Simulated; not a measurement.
## EuZn₃ in the AuCu3-type structure

Computed with an electronic-structure code (plane waves, PAW, 420 eV cutoff): PBE+U (U_eff = 6 eV on Eu 4f), scalar-relativistic, collinear spin, Γ-centred 6×6×6 mesh, 0.05 eV Gaussian smearing; PAW files: the program's generated set soft_2.

```
Eu Zn
1.0
     4.47331    0.00000    0.00000
     0.00000    4.47331    0.00000
     0.00000    0.00000    4.47331
Eu Zn
1 3
Direct
  0.00000 0.00000 0.00000
  0.00000 0.50000 0.50000
  0.50000 0.50000 0.00000
  0.50000 0.00000 0.50000
```

The start was a prototype's sites filled with these elements, not a measured cell.

Magnetic state: ferromagnetic, site spin moments Eu 6.95; Zn 0.06 μB.

Cell and atoms are those of this level's equilibrium.

The cell has space group Pm-3m (read at 0.01 Å). In it the stress is -0.04, -0.04, -0.04, 0.00, 0.00, 0.00 GPa and the largest force component 0.000 eV/Å. Each change below starts from this cell, without further relaxation. Stress is in GPa, positive in compression, in the order xx, yy, zz, yz, xz, xy; energies are counted from the cell above and are free energies with the smearing's entropy, which match forces and stress in a metal.

Q: What happens when atom 4 (Zn) is moved by 0.12 Å along z?

A: The energy changes by 16.7 meV per cell, and the force on it along the shift is -0.280 eV/Å (−F/u = 2.33 eV/Å²). Stress: 0.12, 0.00, 0.04, 0.00, 0.00, 0.00. Spin moments: Eu 6.93; Zn 0.06, 0.05 μB.
```tsv
atom	Fx (eV/Å)	Fy	Fz
Eu1	0.000	0.000	0.290
Zn2	0.000	0.000	0.002
Zn3	0.000	0.000	-0.012
Zn4	0.000	0.000	-0.280
```
In a harmonic crystal the energy would rise by −½F·u = ½ × 2.33 × 0.12² eV = 16.8 meV, which matches.

Q: What stress follows from an engineering strain of -2 % in yz, atoms carried along?

A: -0.04, 0.01, 0.01, 0.56, 0.00, 0.00 GPa; the energy changes by 3.2 meV per cell.
The change of the stress over the strain gives a clamped-atom stiffness of about 28 GPa for this component.
In a harmonic crystal the energy would rise by V(½Cε² − σ₀ε), with σ₀ the stress of the unstrained cell, = 3.1 meV, which matches.

Q: All atoms and the cell are disturbed at random:
```
CELL_PARAMETERS angstrom
4.45043 0.02681 -0.01832
0.02681 4.45943 0.00488
-0.01832 0.00488 4.51466
ATOMIC_POSITIONS crystal
Eu 0.99524 0.99840 0.99808
Zn 0.00328 0.48889 0.50786
Zn 0.49510 0.51406 0.99078
Zn 0.50638 0.99864 0.50327
```
Give the energy change, the stress and the forces.

A: 16.7 meV per cell; stress 0.25, 0.15, -0.32, -0.11, 0.26, -0.37 GPa. Spin moments: Eu 6.93; Zn 0.05, 0.06 μB.
| atom | Fx (eV/Å) | Fy | Fz |
| --- | --- | --- | --- |
| Eu1 | 0.111 | 0.076 | 0.165 |
| Zn2 | -0.004 | 0.097 | -0.098 |
| Zn3 | 0.011 | -0.169 | -0.011 |
| Zn4 | -0.118 | -0.005 | -0.056 |

Scalar-relativistic only: spin–orbit splittings of the heavy atoms' levels are missing. The run wasn't fully tested for a lower electronic state. Site moments are of spin, integrated over atomic spheres. The moments were started parallel, and the real magnetic order may be another.

Run times: 4 timed runs behind this (inputs of 4 atoms) took 19 to 67 s of wall time each, on 2 threads of Arm Neoverse V2. Launch command: `dft run input.yaml --threads 2 --pin off --max-ram 2662MiB --backend cpu --events-out ev --progress --plain --runs-dir out`. The hosts were shared with other jobs. The program was a development build.
